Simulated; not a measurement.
CdTe:
```yaml
crystal:
  lattice:
    - [3.70283, 0.00000, 0.00000]
    - [0.00000, 3.70283, 0.00000]
    - [0.00000, 0.00000, 3.70283]
  atoms:
    - { symbol: Cd, position: [0.00000, 0.00000, 0.00000] }
    - { symbol: Te, position: [0.50000, 0.50000, 0.50000] }
```

Relaxed with PBEsol. Special points in fractions of this cell's reciprocal vectors: Γ (0.000, 0.000, 0.000); X (0.000, 0.500, 0.000); M (0.500, 0.500, 0.000); R (0.500, 0.500, 0.500).

Q: List the band energies nearest the Fermi level at these points for PBEsol with spin–orbit coupling in a plane-wave PAW code.

A: In eV from the Fermi level; about four levels below and three above (degenerate sets whole), none deeper than 8.9 eV; points with the same levels are listed once.

| k | below | above |
|---|---|---|
| Γ | -0.74 -0.74 -0.74 -0.74 | 4.91 4.91 4.91 4.91 |
| X | -8.05 -8.05 -6.19 -6.19 | 0.10 0.10 0.85 0.85 |
| M | -4.43 -4.43 -2.11 -2.11 | 0.78 0.78 6.62 6.62 |
| R | -2.10 -2.10 -2.10 -2.10 | 0.48 0.48 0.55 0.55 |

Space group Pm-3m (CsCl type). The start of the workflow was typed in or built on a structure type; neither database checked (COD, Materials Project) lists it. It is not the phase usual at ambient conditions (space group No. 216). The cell was relaxed with PBEsol under the symmetry of its start. At this level the phase is mechanically unstable.

Potentials: the earlier of the program's two PAW sets. The files were generated under PBE; for other functionals the program regenerates the frozen cores, and for LDA and PBEsol the local potential too.
